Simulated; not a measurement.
Fe$_{11}$Si$_{5}$:
```
CELL_PARAMETERS angstrom
      5.53561     0.00000     0.00000
      0.00000     5.53561     0.00000
      0.00000     0.00000     5.53561
ATOMIC_POSITIONS crystal
  Fe 0.25286 0.74714 0.74714
  Fe 0.74714 0.25286 0.25286
  Fe 0.25286 0.25286 0.74714
  Fe 0.74714 0.74714 0.25286
  Fe 0.74714 0.25286 0.74714
  Fe 0.25286 0.74714 0.25286
  Fe 0.74714 0.74714 0.74714
  Fe 0.25286 0.25286 0.25286
  Fe 0.50000 0.00000 0.00000
  Fe 0.00000 0.50000 0.00000
  Fe 0.00000 0.00000 0.50000
  Si 0.50000 0.50000 0.50000
  Si 0.00000 0.50000 0.50000
  Si 0.50000 0.00000 0.50000
  Si 0.50000 0.50000 0.00000
  Si 0.00000 0.00000 0.00000
```
The run started spin-polarised and ended ferromagnetic.

Relaxed with r²SCAN. Special points in fractions of this cell's reciprocal vectors: Γ (0.000, 0.000, 0.000); X (0.000, 0.500, 0.000); M (0.500, 0.500, 0.000); R (0.500, 0.500, 0.500).

**Question.** List the band energies nearest the Fermi level at these points for r²SCAN (plane waves, PAW).

**Answer.** In eV from the Fermi level; about four levels below and three above (degenerate sets whole), none deeper than 8.9 eV; points with the same levels are listed once.

```tsv
k	below	above
Γ ↑	-0.27 -0.27 -0.27 -0.23 -0.23	0.28 0.28 0.28
X ↑	-0.41 -0.28 -0.26 -0.14	0.11 0.11 0.24 0.24
M ↑	-0.53 -0.51 -0.51 -0.39	0.19 0.25 0.25
R ↑	-0.75 -0.75 -0.75 -0.73	2.87 2.87 2.87
Γ ↓	-0.64 -0.64 -0.64 -0.63 -0.63 -0.63	0.50 0.50 0.50 0.51 0.51 0.51
X ↓	-0.32 -0.32 -0.25 -0.15	0.30 0.31 1.10 1.10
M ↓	-0.33 -0.31 -0.31 -0.26	0.12 1.36 1.36
R ↓	-0.65 -0.65 -0.65 -0.49 -0.49	1.33 1.33 1.46 1.46 1.46
```

Space group Pm-3m. The workflow started from a Materials Project entry (that database holds measured and hypothetical structures alike); the Crystallography Open Database copy checked does not list it. Whether it is the stable phase at ambient conditions was not checked. The cell was relaxed with r²SCAN under the symmetry of its start; its stability against distortions is not shown here. Magnetic state: ferromagnetic, the only order run, not a proven ground state. Other orbital occupations within this spin state were not tried. For itinerant 3d metals, meta-GGAs of the SCAN family and hybrids are commonly reported to give too large moments.

Potentials: the later of the program's two PAW sets.
